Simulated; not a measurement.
Li₂NiC and its competing phases

The calculation used DFT PBE, scalar-relativistic, plane waves, PAW. Settings: cutoff 420 eV, Γ-centred meshes spaced at most about 0.3 Å⁻¹, and about 0.25 Å⁻¹ or finer for metals (2π included), Gaussian smearing. No spin polarisation.

Energies over the elements count from the elements' standard structures at the same level, with no fitted energy shifts.

Temperature and zero-point effects are left out. In LiC6 P6/mmm an odd number of electrons in the primitive cell allows no gap without spin; a larger cell or a magnetic state could open one. The reference form of C is held partly by dispersion forces, which this level lacks.

The competitors are the elements and 5 reference phases of this chemical system (from databases or known types: LiC, LiC12, LiC6, LiNi3, Ni3C), relaxed at the same level; other known phases may be missing.

The candidate was reached from: CoAgO2 type (R-3m).

```cif
data_structure
_symmetry_space_group_name_H-M 'R-3m:H'
_symmetry_Int_Tables_number 166
_cell_length_a 2.4557
_cell_length_b 2.4557
_cell_length_c 24.6324
_cell_angle_alpha 90.000
_cell_angle_beta 90.000
_cell_angle_gamma 120.000
_cell_volume 128.64
loop_
_atom_site_label
_atom_site_type_symbol
_atom_site_symmetry_multiplicity
_atom_site_Wyckoff_symbol
_atom_site_fract_x
_atom_site_fract_y
_atom_site_fract_z
_atom_site_occupancy
Li1 Li 6 c 0.66667 0.33333 0.25215 1
Ni1 Ni 3 b 0.33333 0.66667 0.16667 1
C1 C 3 a 0.00000 0.00000 0.00000 1
```

Question: Into what would it decompose?

Answer: Its formation energy is 1.043 eV/atom. The lowest competing mixture at this composition is this:

```json
{"phase": "Li", "space group": "-", "source": "element", "share of atoms": "0.4583", "ΔE_f (eV/atom)": "-0.0036"}
{"phase": "Ni", "space group": "-", "source": "element", "share of atoms": "0.2500", "ΔE_f (eV/atom)": "-0.0004"}
{"phase": "LiC6", "space group": "P6/mmm (No. 191)", "source": "Materials Project", "share of atoms": "0.2917", "ΔE_f (eV/atom)": "-0.009"}
```

The lowest database cells of Li (-0.0036) and Ni (-0.0004) lie slightly below the reference, hence the non-zero entries.

The mixture lies at -0.004 eV/atom, and the candidate lies 1.05 eV/atom above it. The candidate matches no cell in the subsets of the Crystallography Open Database and the Materials Project at hand. A phase this far over the hull is unlikely to be made.
